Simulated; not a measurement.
SnC2:
```
CELL_PARAMETERS angstrom
      4.99061     0.00000     0.00000
      0.00000     4.99061     0.00000
      0.00000     0.00000    29.00000
ATOMIC_POSITIONS crystal
  Sn 0.00000 0.00000 0.50000
  Sn 0.50000 0.50000 0.50000
  C  0.09440 0.59440 0.52369
  C  0.90560 0.40560 0.52369
  C  0.59440 0.90560 0.47631
  C  0.40560 0.09440 0.47631
```
Free-standing layer in the xy plane with vacuum along z and no interaction between images.

Relaxed with r²SCAN+D4. 

Question: HSE06 on this cell (PAW) gives a gap of 1.41 eV. What does r²SCAN+D4 give?

Answer: 0.92 eV.

Cost on shared cores: the r²SCAN+D4 run (SCF on a 8×8×1 mesh, then bands and DOS) around 11 core-minutes (rough), the HSE06 run (SCF on 4×4×1, then a few points) roughly 18 core-minutes; the tasks are unlike.

Space group P-42_1m (buckled pentagonal (penta-graphene)-type). The layer was typed in or built on a layer type; whether it exists free-standing was not checked. Symmetry was held in the r²SCAN+D4 relaxation; its stability against distortions is not shown here. Scalar-relativistic: spin–orbit coupling is off unless named, which matters more the heavier the elements.

Potentials: the later of the program's two PAW sets.

The program is a plane-wave DFT code.
